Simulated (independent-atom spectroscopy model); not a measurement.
## Angle-resolved photoemission from 2.3 nm Bi₂Se₃ on SrTiO₃

Calculated: angle-resolved photoelectron peak ratio of a uniform film on a substrate, with effective attenuation lengths from TPP-2M inelastic mean free paths (nominal band gaps) corrected for elastic scattering by the single-scattering albedo, Dirac-Hartree-Slater cross sections, magic-angle geometry in the dipole approximation. Angles are from the surface normal. Film Bi₂Se₃ (6.8 g/cm³) on SrTiO₃ (5.12 g/cm³), photon energy 5414.7 eV, peaks Bi 3d5/2 (film) and Ti 1s (substrate).

Attenuation lengths: 4.26 nm for the film peak in the film, 0.984 nm for the substrate peak in the film and 0.856 nm in the substrate.

The ratio is R = R∞·[1 − exp(−d/(L_f cos θ))]/exp(−d/(L_s cos θ)), with L_f and L_s the first two lengths and R∞ = 5.190 the ratio of the bulk signals, which holds the third.

```csv
emission angle (°),film/substrate ratio
0,22.4
10,23.5
20,27.3
30,35.8
40,55.5
45,75.5
50,112
55,186
```
